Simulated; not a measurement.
Input file for the program:

Input:
```yaml
crystal:
  lattice:
    - [4.7236240498, 0.0, 0.0]
    - [0.0, 6.0485833914, 0.0]
    - [0.0, 0.0, 5.2110537317]
  atoms:
    - { symbol: Mo, position: [0.2448010086, 0.8785088022, 0.0796077957] }
    - { symbol: Mo, position: [0.7551989914, 0.1214911978, 0.9203922043] }
    - { symbol: Mo, position: [0.2551989914, 0.6214911978, 0.5796077957] }
    - { symbol: Mo, position: [0.7448010086, 0.3785088022, 0.4203922043] }
    - { symbol: Mo, position: [0.7448010086, 0.6214911978, 0.9203922043] }
    - { symbol: Mo, position: [0.2551989914, 0.3785088022, 0.0796077957] }
    - { symbol: Mo, position: [0.7551989914, 0.8785088022, 0.4203922043] }
    - { symbol: Mo, position: [0.2448010086, 0.1214911978, 0.5796077957] }
    - { symbol: C, position: [0.5, 0.877462088, 0.75] }
    - { symbol: C, position: [0.5, 0.122537912, 0.25] }
    - { symbol: C, position: [0.0, 0.622537912, 0.25] }
    - { symbol: C, position: [0.0, 0.377462088, 0.75] }
kpoints:
  mp_grid: { grid: [9, 7, 8] }
  band_path:
    path:
      - [[0.0, 0.0, 0.0], [0.5, 0.0, 0.0], [0.5, 0.5, 0.0], [0.0, 0.5, 0.0], [0.0, 0.0, 0.0], [0.0, 0.0, 0.5], [0.5, 0.0, 0.5], [0.5, 0.5, 0.5], [0.0, 0.5, 0.5], [0.0, 0.0, 0.5]]  # Γ-X-S-Y-Γ-Z-U-R-T-Z
      - [[0.5, 0.0, 0.0], [0.5, 0.0, 0.5]]  # X-U
      - [[0.0, 0.5, 0.0], [0.0, 0.5, 0.5]]  # Y-T
      - [[0.5, 0.5, 0.0], [0.5, 0.5, 0.5]]  # S-R
    npoints: 9
hamiltonian:
  xc: r2scan
  pseudopotentials: { kind: paw }
scf:
  n_extra_bands: 24
  convergence: { dr2_threshold: 0.0000000001 }
  occupations: { method: gaussian, width: 0.05 }
checkpoint: { write: metal.run }
output:
  forces: true
  stress: true
  eigenvalues: true
  cutoff_correction: 700 eV
  dos:
    e_range: [-15.0, 12.0]
    de: 0.05
    nscf_kmesh: { grid: [13, 10, 12] }
    projected: { site_lists: { cell: [C, Mo] } }
```

Output (shortened):

```
Pseudopotential: Mo, paw, valence charge 14
Pseudopotential: C, paw, valence charge 4
Functional definition: r2SCAN
Crystal: 12 atoms, lattice volume = 148.886 Å³
Basis set: ecut = 500 eV, 3781 PW (Γ), exchange–correlation on 144×180×160 points (64 copies of the dense FFT grid, shifted against one another)
Bands: 88, of which v1, the nominal top of the filled ones, is band 64 counted from 1 (63 counted from 0)
Symmetry: 8 space group operations
Space group: Pbcn (ITA 60), of the structure as read, at distance tolerance 5.3e-5 Å
k-points: 100 of 504
SCF iter   1: F=—  HF=-40748.944003 eV  |F-HF|=—  |Δ(HF+E_count)|=         —  Δρ=9.91e-3  dr2=7.64e-2  dr2_τ=6.70e-1  ethr=1.77e-3  ⟨swp⟩=5.8  Hψ=31189  notcnv=0  defer=702
preconditioner: auto → Kerker (q_TF=auto, 2.660 Å⁻¹)
SCF iter   2: F=—  HF=-40749.047629 eV  |F-HF|=—  |Δ(HF+E_count)|=   1.04e-1  Δρ=5.84e-3  dr2=2.37e-2  dr2_τ=1.05e-3  ethr=5.97e-5  ⟨swp⟩=2.0  Hψ=14115  notcnv=0  defer=1685
SCF iter   3: F=—  HF=-40749.053108 eV  |F-HF|=—  |Δ(HF+E_count)|=   5.48e-3  Δρ=7.25e-4  dr2=6.11e-4  dr2_τ=6.22e-5  ethr=1.85e-5  ⟨swp⟩=2.0  Hψ=13430  notcnv=0  defer=1685
SCF iter   4: F=—  HF=-40749.053378 eV  |F-HF|=—  |Δ(HF+E_count)|=   2.70e-4  Δρ=3.23e-4  dr2=1.33e-4  dr2_τ=1.67e-5  ethr=4.77e-7  ⟨swp⟩=2.0  Hψ=10324  notcnv=0  defer=1685
SCF iter   5: F=—  HF=-40749.053435 eV  |F-HF|=—  |Δ(HF+E_count)|=   5.66e-5  Δρ=8.21e-5  dr2=1.20e-5  dr2_τ=2.02e-6  ethr=1.04e-7  ⟨swp⟩=2.0  Hψ=10324  notcnv=0  defer=1685
SCF iter   6: F=—  HF=-40749.053434 eV  |F-HF|=—  |Δ(HF+E_count)|=   5.40e-7  Δρ=1.99e-5  dr2=6.19e-7  dr2_τ=1.33e-8  ethr=9.36e-9  ⟨swp⟩=2.0  Hψ=10322  notcnv=0  defer=1685
SCF iter   7: F=—  HF=-40749.053434 eV  |F-HF|=—  |Δ(HF+E_count)|=   1.74e-7  Δρ=5.52e-6  dr2=3.82e-8  dr2_τ=2.36e-9  ethr=4.84e-10  ⟨swp⟩=2.0  Hψ=10351  notcnv=0  defer=1685
SCF iter   8: F=—  HF=-40749.053434 eV  |F-HF|=—  |Δ(HF+E_count)|=   2.46e-8  Δρ=1.08e-6  dr2=1.46e-9  dr2_τ=6.99e-11  ethr=2.99e-11  ⟨swp⟩=2.5  Hψ=12726  notcnv=0  defer=1685
SCF iter   9: F=-40749.053434 eV  HF=-40749.053434 eV  |F-HF|=7.28e-11  |Δ(HF+E_count)|=   1.19e-9  Δρ=2.37e-7  dr2=6.56e-11  dr2_τ=2.89e-12  ethr=1.00e-12  ⟨swp⟩=8.7  Hψ=43227  notcnv=0
SCF 1 converged in 9 iterations: F = -40749.053434 eV  dr2 = 6.56e-11
NSCF: frozen V_eff on 112 k-points
NSCF: frozen V_eff on 294 k-points
SCF converged after 9 iterations
Free energy (F): -40749.053434 eV
Harris-Foulkes:  -40749.053434 eV  (|F-HF|=7.28e-11)
Internal energy: -40749.044731 eV  (E = F + TS)
E sigma→0 (E₀):  -40749.049082 eV
Entropy (-TS):   -0.008703 eV (-0.725 meV/atom)
Estimated correction to a cutoff of 700 eV: -0.029447 eV
Fermi energy:    19.906926 eV
--- Per-component energies (eV) ---
  E_band       = -544.568192
  E_kinetic    = 3881.879593
  E_local      = -6815.680534  (includes V_loc(G=0)·N_el)
  E_nonlocal   = 1239.617637
  E_hartree    = 2247.112024
  E_xc         = -1621.175511
  E_vxc        = -2316.836245  (∫ρ·V_xc dr)
  E_paw        = -26137.553181  (= ΣΔE_a)
  E_vpaw       = -1177.473488  (= ΣTr[D̂ρ^β])
  E_aug_tail   = 0.000011  (compensation charges beyond the density's cutoff)
  E_vtau       = 149.700712  (kinetic-family band-sum trace: ∫τ·v_τ [+ j·A + Jᵃ·Aᵃ] dr)
  E_ewald      = -13541.376045
  E_core_change = -1.868724  (= ΣΔE_core)
  E_smearing   = -0.008703  (= −TS)
  E_closure    = 0.000000  (closes the sum)
  Σ components = -40749.053434   (vs F -40749.053434, Δ=0.00e0)
  [band-id]    e_kinetic+e_local+e_nonlocal+2·e_hartree+e_vxc+e_vpaw+e_augmentation_tail+e_vtau = -544.568267   (vs E_band -544.568192, Δ=-7.54e-5)
--- Forces (eV/Å), atoms counted from 1 ---
  atom   1  Mo     0.00009470     0.00008719     0.00008585
  atom   2  Mo    -0.00009470    -0.00008719    -0.00008585
  atom   3  Mo    -0.00009470    -0.00008719     0.00008585
  atom   4  Mo     0.00009470     0.00008719    -0.00008585
  atom   5  Mo     0.00009470    -0.00008719    -0.00008585
  atom   6  Mo    -0.00009470     0.00008719     0.00008585
  atom   7  Mo    -0.00009470     0.00008719    -0.00008585
  atom   8  Mo     0.00009470    -0.00008719     0.00008585
  atom   9  C      0.00000000     0.00014209     0.00000000
  atom  10  C      0.00000000    -0.00014209     0.00000000
  atom  11  C      0.00000000    -0.00014209     0.00000000
  atom  12  C      0.00000000     0.00014209     0.00000000
  max |Σ_I F_I| component: 3.69e-18 eV/Å
--- Stress (GPa, compression-positive) ---
       -0.007801       0.000000       0.000000
        0.000000      -0.006335       0.000000
        0.000000       0.000000      -0.001558
  P = ⅓ Tr σ = -0.0052 GPa (-0.052 kbar)
--- Band table (eV; the first three rows and the last of 100) ---
  k-point 0: bands = ["-43.5719", "-43.4429", "-43.4378", "-43.4250", "-43.4030", "-43.3835", "-43.3799", "-43.3734", "-17.5542", "-17.3496", "-17.1817", "-17.1570", "-17.1051", "-17.0897", "-17.0497", "-17.0028", "-16.9522", "-16.9203", "-16.8608", …
  k-point 1: bands = ["-43.5675", "-43.4444", "-43.4422", "-43.4257", "-43.4013", "-43.3833", "-43.3800", "-43.3731", "-17.5454", "-17.3252", "-17.2399", "-17.1173", "-17.0867", "-17.0844", "-17.0818", "-16.9977", "-16.9727", "-16.9538", "-16.8463", …
  k-point 2: bands = ["-43.5546", "-43.4617", "-43.4403", "-43.4277", "-43.3965", "-43.3828", "-43.3803", "-43.3736", "-17.5202", "-17.3111", "-17.2573", "-17.1220", "-17.1022", "-17.0793", "-17.0381", "-17.0305", "-17.0273", "-16.9549", "-16.8269", …
  k-point 99: bands = ["-43.4418", "-43.4418", "-43.4329", "-43.4329", "-43.4206", "-43.4206", "-43.4143", "-43.4143", "-17.3417", "-17.3417", "-17.2993", "-17.2993", "-17.0857", "-17.0857", "-17.0539", "-17.0539", "-16.8394", "-16.8394", "-16.8279", …
```

Cost: about 9 core-minutes (a rough figure) on shared cores.

The workflow started from a Materials Project entry (that database holds measured and hypothetical structures alike); the Crystallography Open Database files this formula in space group No. 60, but the cells were not matched. Its standing as an ambient phase is unchecked. The r²SCAN relaxation kept the symmetry of its start; whether a distortion lowers the energy is not shown. The run is not spin-polarised. Scalar-relativistic: spin–orbit coupling is off unless named, which matters more the heavier the elements.

Potentials: the later of the program's two PAW sets.

The program is a plane-wave DFT code.
